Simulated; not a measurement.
One atom moved over a plane in Li2ZrN2

These are results of an electronic-structure code, DFT LDA, scalar-relativistic, plane waves, PAW, not measurements. Cutoff 420 eV, Γ-centred 9×9×6 k-points, Gaussian smearing of 0.05 eV. No spin polarisation. Energies are free energies at this smearing, counted from the undisturbed cell; pressure is positive in compression.

Zero of the scan (as given, not relaxed at this level; it stands at -7.3 GPa, and it needn't be the usual structure):

```
Li Zr N
1.0
     3.27831    0.00000    0.00000
    -1.63915    2.83910    0.00000
     0.00000    0.00000    5.43381
Li Zr N
2 1 2
Direct
  0.66667 0.33333 0.38357
  0.33333 0.66667 0.61643
  0.00000 0.00000 0.00000
  0.66667 0.33333 0.77690
  0.33333 0.66667 0.22310
```

Atom 4 (N) is moved by p along (0.707, 0.707, 0.000) and q along (0.000, 0.000, 1.000) (Å), all else fixed. Points are written (p, q).

p was sampled at -0.300, 0.000, 0.300 and q at -0.300, 0.000, 0.300.

Task: Where on the computed points is the energy highest, and how high?

Result: At (-0.300, 0.300): 1.21 eV/cell.

Task: Away from (0, 0), which computed point is lowest?

Result: (0.300, 0.000): 0.32 eV/cell.

The map, in eV/cell:

```
 p \ q  -0.300  0.000  0.300
-0.300    0.81   0.34   1.21
 0.000    0.62   0.00   0.51
 0.300    0.89   0.32   1.04
```

Time and hardware: 9 of the runs behind this (LDA single point; inputs of 5 atoms) took 2 to 12 s of wall time each (median 12 s), on one thread (processor not recorded). The program was a development build.
